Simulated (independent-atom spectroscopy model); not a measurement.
# Microprobe k-ratios of VO₂

Material: VO₂, density 4.57 g/cm³ (nominal value). Simulated microprobe data: single-scattering Monte Carlo (8000 tracks, Dirac elastic cross sections, Joy-Luo stopping), k-ratios against notional pure-element standards, absorption on the way out, no fluorescence or Coster-Kronig feeding. H to Be give no line. Absorption of lines under 1 keV comes from tables that are poor there, so their k-ratios are uncertain by tens of per cent; lines near an edge of the matrix are ill-defined too.

Beam 10 keV at normal incidence, take-off angle 40°.

```tsv
line	mass share (%)	k-ratio	k / mass fraction	escaping fraction	mean depth (nm)
V Kα	61.4	0.544	0.89	0.99	130
O Kα	38.6	0.154	0.40	0.28	210
```

Run: 0.47 s of CPU time on 1 thread of Intel(R) Xeon(R) Processor @ 2.60GHz (shared host), peak memory 0.87 GiB. The time includes the standards where they had not yet been cached.
